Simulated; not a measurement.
Values for one crystal, relaxed and computed with an electronic-structure code at the r²SCAN level (PAW); other levels are named.

```yaml
volume_per_atom: 13.61 Å³
electronic_character: metallic (no gap)
Formation energy from the elements (no fitted shifts): -0.74 eV/atom
Density of states at the Fermi level: 0.33 states/eV per atom (mean over ±0.08 eV)
```

Task: Which compound is it?
(A) Hf4Co4Si7, I4/mmm (Pearson symbol tI60)
(B) YSi2, P6/mmm (Y on 1a, Si on 2d)
(C) CeGe2Ru2, I4/mmm (Ce on 2a, Ge on 4e, Ru on 4d)
(D) Fe11Si5, Pm-3m (Pearson symbol cP16)

Result: A, Hf4Co4Si7, I4/mmm (Pearson symbol tI60)

The first step of the workflow began from a Materials Project structure, measured or hypothetical; the Crystallography Open Database copy checked does not list it. Its standing as an ambient phase is unchecked. The r²SCAN relaxation kept the symmetry of its start; its stability against distortions is not shown here. No spin polarisation was allowed. The references are the lowest solids computed at this level, not always the standard phases. Scalar-relativistic: spin–orbit coupling is off unless named, which matters more the heavier the elements.

Potentials: the later of the program's two PAW sets.
